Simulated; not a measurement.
Input:

Input:
```yaml
crystal:
  lattice:
    - [-1.7872479211, 1.7872479211, 1.7872479211]
    - [1.7872479211, -1.7872479211, 1.7872479211]
    - [1.7872479211, 1.7872479211, -1.7872479211]
  atoms:
    - { symbol: Zr, position: [0.0, 0.0, 0.0] }
kpoints:
  mp_grid: { grid: [34, 34, 34] }
hamiltonian:
  xc: pbe
  pseudopotentials: { kind: paw }
scf:
  occupations: { method: fermi_dirac, width: 0.1 }
elastic: { mode: relaxed_ion, stencil: two_point, amplitude: 0.005, f_tol: 0.0005 }
```

Output (shortened):

```
Pseudopotential: Zr, paw, valence charge 12
Functional definition: PBE
Crystal: 1 atoms, lattice volume = 22.836 Å³
Basis set: ecut = 420 eV, 429 PW (Γ), exchange–correlation on 48×48×48 points (8 copies of the dense FFT grid, shifted against one another)
Bands: 10, of which v1, the nominal top of the filled ones, is band 6 counted from 1 (5 counted from 0)
Symmetry: 48 space group operations
Space group: Im-3m (ITA 229), of the structure as read, at distance tolerance 2.8e-5 Å
k-points: 1059 of 39304
SCF iter   1: F=—  HF=-4183.782842 eV  |F-HF|=—  |Δ(HF+E_count)|=         —  Δρ=2.24e-3  dr2=8.90e-4  ethr=1.77e-3  ⟨swp⟩=5.0  Hψ=59888  notcnv=0
preconditioner: auto → none
SCF iter   2: F=—  HF=-4183.782312 eV  |F-HF|=—  |Δ(HF+E_count)|=   5.30e-4  Δρ=8.56e-4  dr2=8.50e-5  ethr=7.42e-6  ⟨swp⟩=1.9  Hψ=20472  notcnv=0
SCF iter   3: F=—  HF=-4183.782340 eV  |F-HF|=—  |Δ(HF+E_count)|=   2.79e-5  Δρ=2.14e-4  dr2=5.03e-6  ethr=7.09e-7  ⟨swp⟩=1.3  Hψ=11304  notcnv=0
SCF iter   4: F=—  HF=-4183.782343 eV  |F-HF|=—  |Δ(HF+E_count)|=   2.81e-6  Δρ=1.96e-5  dr2=2.80e-8  ethr=4.19e-8  ⟨swp⟩=2.1  Hψ=12879  notcnv=0
SCF iter   5: F=—  HF=-4183.782343 eV  |F-HF|=—  |Δ(HF+E_count)|=   2.87e-7  Δρ=2.96e-6  dr2=8.47e-10  ethr=2.34e-10  ⟨swp⟩=2.1  Hψ=17221  notcnv=0
SCF iter   6: F=—  HF=-4183.782343 eV  |F-HF|=—  |Δ(HF+E_count)|=  1.16e-10  Δρ=2.52e-7  dr2=7.07e-12  ethr=7.06e-12  ⟨swp⟩=2.0  Hψ=15435  notcnv=0
SCF iter   7: F=—  HF=-4183.782343 eV  |F-HF|=—  |Δ(HF+E_count)|=  9.09e-13  Δρ=4.23e-8  dr2=1.69e-13  ethr=5.89e-14 (applied; sched 1.00e-12)  ⟨swp⟩=1.9  Hψ=12697  notcnv=0
SCF iter   8: F=-4183.782343 eV  HF=-4183.782343 eV  |F-HF|=9.09e-13  |Δ(HF+E_count)|=  9.09e-13  Δρ=5.53e-9  dr2=3.05e-15  ethr=1.00e-12  ⟨swp⟩=3.3  Hψ=28617  notcnv=0
SCF 1 converged in 8 iterations: F = -4183.782343 eV  dr2 = 3.05e-15
Crystal: 1 atoms, lattice volume = 22.722 Å³
Symmetry: 16 space group operations
k-points: 2844 of 39304
iter 1 solved again at ethr=6.66e-8 eV; its pass at ethr=3.10e-3 eV (dr2=8.00e-6 eV) is discarded
SCF iter   1: F=—  HF=-4183.782026 eV  |F-HF|=—  |Δ(HF+E_count)|=         —  Δρ=2.15e-4  dr2=4.59e-6  ethr=6.66e-8  ⟨swp⟩=2.9  Hψ=205932  notcnv=0
preconditioner: auto → none
SCF iter   2: F=—  HF=-4183.782026 eV  |F-HF|=—  |Δ(HF+E_count)|=   4.51e-7  Δρ=1.03e-4  dr2=1.04e-6  ethr=3.82e-8  ⟨swp⟩=1.0  Hψ=28440  notcnv=0
SCF iter   3: F=—  HF=-4183.782026 eV  |F-HF|=—  |Δ(HF+E_count)|=   3.12e-7  Δρ=1.24e-5  dr2=2.69e-8  ethr=8.65e-9  ⟨swp⟩=1.0  Hψ=28564  notcnv=0
SCF iter   4: F=—  HF=-4183.782026 eV  |F-HF|=—  |Δ(HF+E_count)|=   7.58e-9  Δρ=1.55e-6  dr2=2.21e-10  ethr=2.24e-10  ⟨swp⟩=2.1  Hψ=43537  notcnv=0
SCF iter   5: F=—  HF=-4183.782026 eV  |F-HF|=—  |Δ(HF+E_count)|=  1.19e-10  Δρ=1.86e-7  dr2=4.00e-12  ethr=1.84e-12  ⟨swp⟩=2.4  Hψ=47784  notcnv=0
SCF iter   6: F=-4183.782026 eV  HF=-4183.782026 eV  |F-HF|=9.09e-13  |Δ(HF+E_count)|=    0.00e0  Δρ=2.72e-8  dr2=4.07e-14  ethr=1.00e-12  ⟨swp⟩=3.0  Hψ=111198  notcnv=0
SCF 2 converged in 6 iterations: F = -4183.782026 eV  dr2 = 4.07e-14
Crystal: 1 atoms, lattice volume = 22.950 Å³
Basis set: ecut = 420 eV, 431 PW (Γ), exchange–correlation on 48×48×48 points (8 copies of the dense FFT grid, shifted against one another)
iter 1 solved again at ethr=4.31e-11 eV; its pass at ethr=3.10e-3 eV (dr2=5.17e-9 eV) is discarded
SCF iter   1: F=—  HF=-4183.782376 eV  |F-HF|=—  |Δ(HF+E_count)|=         —  Δρ=9.23e-6  dr2=5.42e-9  ethr=4.31e-11  ⟨swp⟩=3.2  Hψ=207514  notcnv=0
preconditioner: auto → none
SCF iter   2: F=—  HF=-4183.782375 eV  |F-HF|=—  |Δ(HF+E_count)|=   1.05e-6  Δρ=4.35e-6  dr2=5.65e-10  ethr=4.31e-11  ⟨swp⟩=2.8  Hψ=45569  notcnv=0
SCF iter   3: F=—  HF=-4183.782375 eV  |F-HF|=—  |Δ(HF+E_count)|=   7.95e-9  Δρ=1.23e-6  dr2=3.75e-11  ethr=4.71e-12  ⟨swp⟩=1.4  Hψ=29715  notcnv=0
SCF iter   4: F=—  HF=-4183.782375 eV  |F-HF|=—  |Δ(HF+E_count)|=  7.11e-10  Δρ=7.11e-8  dr2=2.89e-13  ethr=3.12e-13 (applied; sched 1.00e-12)  ⟨swp⟩=2.1  Hψ=33385  notcnv=0
SCF iter   5: F=-4183.782375 eV  HF=-4183.782375 eV  |F-HF|=9.09e-13  |Δ(HF+E_count)|=  3.64e-12  Δρ=5.78e-9  dr2=2.39e-15  ethr=1.00e-12  ⟨swp⟩=4.0  Hψ=93046  notcnv=0
SCF 3 converged in 5 iterations: F = -4183.782375 eV  dr2 = 2.39e-15
Crystal: 1 atoms, lattice volume = 22.836 Å³
Symmetry: 8 space group operations
k-points: 5373 of 39304
iter 1 solved again at ethr=6.44e-8 eV; its pass at ethr=3.10e-3 eV (dr2=7.73e-6 eV) is discarded
SCF iter   1: F=—  HF=-4183.782293 eV  |F-HF|=—  |Δ(HF+E_count)|=         —  Δρ=2.77e-4  dr2=1.74e-5  ethr=6.44e-8  ⟨swp⟩=2.9  Hψ=385402  notcnv=0
preconditioner: auto → none
SCF iter   2: F=—  HF=-4183.782287 eV  |F-HF|=—  |Δ(HF+E_count)|=   6.02e-6  Δρ=9.06e-5  dr2=9.21e-7  ethr=6.44e-8  ⟨swp⟩=2.6  Hψ=86088  notcnv=0
SCF iter   3: F=—  HF=-4183.782287 eV  |F-HF|=—  |Δ(HF+E_count)|=   1.58e-7  Δρ=2.63e-5  dr2=3.37e-8  ethr=5.44e-9  ⟨swp⟩=2.0  Hψ=62608  notcnv=0
SCF iter   4: F=—  HF=-4183.782287 eV  |F-HF|=—  |Δ(HF+E_count)|=   1.60e-8  Δρ=1.07e-6  dr2=1.49e-10  ethr=1.99e-10  ⟨swp⟩=2.2  Hψ=69448  notcnv=0
SCF iter   5: F=—  HF=-4183.782287 eV  |F-HF|=—  |Δ(HF+E_count)|=  1.06e-10  Δρ=1.81e-7  dr2=7.72e-12  ethr=8.77e-13 (applied; sched 1.00e-12)  ⟨swp⟩=2.2  Hψ=86849  notcnv=0
SCF iter   6: F=—  HF=-4183.782287 eV  |F-HF|=—  |Δ(HF+E_count)|=  3.64e-12  Δρ=3.26e-8  dr2=1.30e-13  ethr=4.56e-14 (applied; sched 1.00e-12)  ⟨swp⟩=2.0  Hψ=87338  notcnv=0
SCF iter   7: F=-4183.782287 eV  HF=-4183.782287 eV  |F-HF|=0.00e0  |Δ(HF+E_count)|=    0.00e0  Δρ=8.35e-9  dr2=2.32e-15  ethr=1.00e-12  ⟨swp⟩=3.3  Hψ=146913  notcnv=0
SCF 4 converged in 7 iterations: F = -4183.782287 eV  dr2 = 2.32e-15
Crystal: 1 atoms, lattice volume = 22.836 Å³
iter 1 solved again at ethr=3.83e-11 eV; its pass at ethr=3.10e-3 eV (dr2=4.59e-9 eV) is discarded
SCF iter   1: F=—  HF=-4183.782288 eV  |F-HF|=—  |Δ(HF+E_count)|=         —  Δρ=5.05e-6  dr2=4.79e-9  ethr=3.83e-11  ⟨swp⟩=2.4  Hψ=372639  notcnv=0
preconditioner: auto → none
SCF iter   2: F=—  HF=-4183.782287 eV  |F-HF|=—  |Δ(HF+E_count)|=   1.03e-6  Δρ=2.45e-6  dr2=9.57e-10  ethr=3.83e-11  ⟨swp⟩=1.0  Hψ=53730  notcnv=0
SCF iter   3: F=—  HF=-4183.782287 eV  |F-HF|=—  |Δ(HF+E_count)|=  1.27e-10  Δρ=2.80e-7  dr2=1.39e-11  ethr=7.97e-12  ⟨swp⟩=1.0  Hψ=53730  notcnv=0
SCF iter   4: F=—  HF=-4183.782287 eV  |F-HF|=—  |Δ(HF+E_count)|=  3.64e-12  Δρ=4.97e-8  dr2=3.45e-13  ethr=1.15e-13 (applied; sched 1.00e-12)  ⟨swp⟩=2.0  Hψ=85019  notcnv=0
SCF iter   5: F=-4183.782287 eV  HF=-4183.782287 eV  |F-HF|=0.00e0  |Δ(HF+E_count)|=    0.00e0  Δρ=9.69e-9  dr2=7.75e-15  ethr=1.00e-12  ⟨swp⟩=4.0  Hψ=175902  notcnv=0
SCF 5 converged in 5 iterations: F = -4183.782287 eV  dr2 = 7.75e-15
SCF converged after 8 iterations
Free energy (F): -4183.782343 eV
Harris-Foulkes:  -4183.782343 eV  (|F-HF|=9.09e-13)
Internal energy: -4183.721119 eV  (E = F + TS)
E sigma→0 (E₀):  -4183.751731 eV
Entropy (-TS):   -0.061224 eV (-61.224 meV/atom)
Fermi energy:    14.024585 eV
--- Per-component energies (eV) ---
  E_band       = -92.212165
  E_kinetic    = 333.328947
  E_local      = -618.294593  (includes V_loc(G=0)·N_el)
  E_nonlocal   = 80.952567
  E_hartree    = 191.685325
  E_xc         = -161.571267
  E_vxc        = -190.837359  (∫ρ·V_xc dr)
  E_paw        = -2954.270650  (= ΣΔE_a)
  E_vpaw       = -80.732400  (= ΣTr[D̂ρ^β])
  E_aug_tail   = 0.000025  (compensation charges beyond the density's cutoff)
  E_ewald      = -1055.551472
  E_smearing   = -0.061224  (= −TS)
  E_closure    = 0.000000  (closes the sum)
  Σ components = -4183.782343   (vs F -4183.782343, Δ=0.00e0)
  [band-id]    e_kinetic+e_local+e_nonlocal+2·e_hartree+e_vxc+e_vpaw+e_augmentation_tail = -92.212165   (vs E_band -92.212165, Δ=1.80e-7)
--- Forces (eV/Å), atoms counted from 1 ---
  atom   1  Zr     0.00000000     0.00000000     0.00000000
  max |Σ_I F_I| component: 0.0 eV/Å
--- Stress (GPa, compression-positive) ---
        0.243085       0.000000       0.000000
        0.000000       0.243085       0.000000
        0.000000       0.000000       0.243085
  P = ⅓ Tr σ = 0.2431 GPa (2.431 kbar)
--- Band table (eV; the first three rows and the last of 1059) ---
  k-point 0: bands = ["-34.4052", "-11.8968", "-11.8968", "-11.8968", "8.6435", "15.1670", "15.1670", "15.1670", "17.6894", "17.6894"]
  k-point 1: bands = ["-34.4038", "-11.9062", "-11.8996", "-11.8968", "8.6740", "15.1461", "15.1611", "15.1962", "17.6544", "17.6889"]
  k-point 2: bands = ["-34.3997", "-11.9341", "-11.9081", "-11.8970", "8.7644", "15.0852", "15.1411", "15.2837", "17.5592", "17.6879"]
  k-point 1058: bands = ["-34.1247", "-12.6007", "-12.6007", "-12.6007", "11.4218", "11.4218", "19.7920", "19.7920", "19.7920", "21.5788"]
--- Elastic constants: 2 strain directions × 2 members + reference (group order 48) ---
  dense FFT box of the reference and of every strained cell: 24×24×24
  strains applied: 11, 23; error gains: componentwise 1.00 (the most a stress slope's error grows in a printed constant), spectral 1.73 (1 for all six strains …
  C = ∂σ_k/∂η_j (tension-positive GPa; Voigt order 11 22 33 23 13 12):
        79.988     91.598     91.598      0.000      0.000      0.000
        91.598     79.988     91.598      0.000      0.000      0.000
        91.598     91.598     79.988      0.000      0.000      0.000
         0.000      0.000      0.000     31.218      0.000      0.000
         0.000      0.000      0.000      0.000     31.218      0.000
         0.000      0.000      0.000      0.000      0.000     31.218
  reference stress σ⁰ (GPa):     -0.243     -0.243     -0.243      0.000      0.000      0.000
  C* (energy form; C + prestress term) asymmetry max|C*_kj − C*_jk| = 1.421e-14 GPa — a small one proves nothing (zero by symmetry where the batch's group is …
  moduli (Voigt/Reuss/Hill, GPa): K = 87.73/87.73/87.73   G = 16.41/-20.13/-1.86   E = -5.62   ν = 0.511
  mechanically stable: NO (min eigenvalue of sym C = -11.61 GPa)
  where every solve meets its electron count the energy-path curvature estimates C_jj along a normal strain and C_jj − ¼(σ⁰_aa + σ⁰_bb) along a shear (ab), of …
  strain η (Voigt 11):  stress-route row diagonal C_11 = 79.99 GPa, energy-path curvature d²(F+E_count+ΔE)/dδ²/Ω₀ = 79.99 GPa
         δ    σ_11 (GPa)             F (eV)   n_scf  n_hpsi   n_pw
    -5.000e-3      -0.6480       -4183.7820260       6  505177    466   relax 0 steps, max|allowed force component| 0.00e0 eV/Å
     5.000e-3       0.1519       -4183.7823747       5  448955    466   relax 0 steps, max|allowed force component| 0.00e0 eV/Å
  strain η (Voigt 23):  stress-route row diagonal C_44 = 31.22 GPa, energy-path curvature d²(F+E_count+ΔE)/dδ²/Ω₀ = 31.34 GPa
         δ    σ_23 (GPa)             F (eV)   n_scf  n_hpsi   n_pw
    -5.000e-3      -0.1561       -4183.7822870       7  999664    466   relax 0 steps, max|allowed force component| 0.00e0 eV/Å
     5.000e-3       0.1561       -4183.7822870       5  816034    466   relax 0 steps, max|allowed force component| 0.00e0 eV/Å
```

Cost: very roughly 4 core-minutes on shared cores.

This is a known high-temperature phase of the composition, computed here at zero pressure and temperature. Symmetry was held in the PBE relaxation. At this level the phase is mechanically unstable. The run is not spin-polarised. As this level gives no gap, shear constants depend on the k-mesh and smearing (Fermi–Dirac, 0.1 eV here). Scalar-relativistic: spin–orbit coupling is off unless named, which matters more the heavier the elements.

Potentials: the later of the program's two PAW sets.

The program is a plane-wave DFT code.
